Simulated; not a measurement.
A starting guess for Al$_{2}$Cu:

```
CELL_PARAMETERS angstrom
     -3.02000     3.02000     2.43000
      3.02000    -3.02000     2.43000
      3.02000     3.02000    -2.43000
ATOMIC_POSITIONS crystal
  Al 0.65800 0.15800 0.81600
  Al 0.84200 0.65800 0.50000
  Al 0.15800 0.34200 0.50000
  Al 0.34200 0.84200 0.18400
  Cu 0.25000 0.25000 0.00000
  Cu 0.75000 0.75000 0.00000
```

Problem. What pressure and largest force component does r²SCAN (plane waves, PAW) find here?

Solution. -2.8 GPa and 0.08 eV/Å.

Problem. Cell and atoms are relaxed under the start's symmetry. What changes?

Solution. The volume shrinks by 2.6 % and the energy changes by -5 meV/atom; space group I4/mcm. Structure at the end of this first relaxation, on a 9×9×9 k-mesh:
```
CELL_PARAMETERS angstrom
     -3.00692     3.00692     2.38828
      3.00692    -3.00692     2.38828
      3.00692     3.00692    -2.38828
ATOMIC_POSITIONS crystal
  Al 0.65880 0.15880 0.81760
  Al 0.84120 0.65880 0.50000
  Al 0.15880 0.34120 0.50000
  Al 0.34120 0.84120 0.18240
  Cu 0.25000 0.25000 0.00000
  Cu 0.75000 0.75000 0.00000
```

The cell was relaxed with r²SCAN under the symmetry of its start. No spin polarisation was allowed.

Potentials: the later of the program's two PAW sets.
